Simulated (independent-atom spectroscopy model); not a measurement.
**Angle-resolved photoemission from 1.5 nm AlAs on GaN**

Calculated: angle-resolved photoelectron peak ratio of a uniform film on a substrate, with effective attenuation lengths from TPP-2M inelastic mean free paths (nominal band gaps) corrected for elastic scattering by the single-scattering albedo, Dirac-Hartree-Slater cross sections, magic-angle geometry in the dipole approximation. Angles are from the surface normal. Film AlAs (3.41 g/cm³) on GaN (6.15 g/cm³), photon energy 1486.7 eV, peaks As 3p3/2 (film) and Ga 2p3/2 (substrate).

Attenuation lengths: 2.66 nm for the film peak in the film, 0.933 nm for the substrate peak in the film and 0.707 nm in the substrate.

The ratio is R = R∞·[1 − exp(−d/(L_f cos θ))]/exp(−d/(L_s cos θ)), with L_f and L_s the first two lengths and R∞ = 0.2159 the ratio of the bulk signals, which holds the third.

```
emission angle (°)  film/substrate ratio
                 0                 0.464
                10                 0.481
                20                 0.539
                30                 0.661
                40                 0.916
                45                  1.15
                50                  1.54
                55                  2.23
```
